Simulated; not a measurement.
The calculation used DFT PBE, scalar-relativistic, plane waves, PAW, and for the lanthanide a 4f-in-core norm-conserving potential. Plane waves to 690 eV, a 12×12×6 mesh through Γ for the 4-atom cell and 0.10 eV Gaussian smearing; no spin polarisation.

Formation energies are uncorrected and refer to the elements' standard structures at the same level.

Q: Give a relaxed trial structure of a hexagonal metal with formula HoTlSe2, with a formation energy near −1.09 eV/atom and about 33 Å³ per atom, in a cell of 4 atoms.

A: HoTlSe2, space group P-6m2 (No. 187). Ho is surrounded by 6 Se at 2.86 Å; Tl is surrounded by 2 Se at 3.04 Å; Se has 3 Ho at 2.86 Å, 1 Tl at 3.04 Å and 1 Se at 3.30 Å.

```
Ho Tl Se
1.0
     4.04895    0.00000    0.00000
    -2.02447    3.50649    0.00000
     0.00000    0.00000    9.37677
Ho Tl Se
1 1 2
Direct
  0.66667 0.33333 0.50000
  0.33333 0.66667 0.00000
  0.33333 0.66667 0.67594
  0.33333 0.66667 0.32406
```

The volume per atom is 33.28 Å³, the density is 6.58 g/cm³ and the formation energy is −1.09 eV/atom. The gap on the 12×12×6 mesh of the 4-atom cell is 0 eV (a metal).

It was reached by relaxing an invented guess, and it needn't be the stable form of this composition. The answer needn't be unique; the calculation gave this one.

Spin–orbit coupling, which can matter for Tl, is left out. The reference form of Se is held partly by dispersion forces, which this level lacks. A structure relaxed within its symmetry needn't be a true minimum.

The lanthanide is trivalent by construction, without f bands, f moments or other valences. The reference runs of the other elements, and any phases without the lanthanide, used 420 eV, which shifts energies against them by under 10 meV/atom. The lanthanide's reference is the lowest of its hcp, dhcp and fcc cells.

Wall-clock times with 4 atoms in the input, where recorded: PBE single point, 9.8 s; PBE cell relaxation (2 runs), 63 s to 4.6 min each. They ran on one thread of Arm Neoverse V1. Launch command: `dft run input.yaml --threads 1 --pin off --max-ram 2560MiB --backend cpu --events-out ev --progress --plain --runs-dir out`. The times give a sense of scale, and aren't a controlled comparison. The hosts were shared, and the program was a development build.
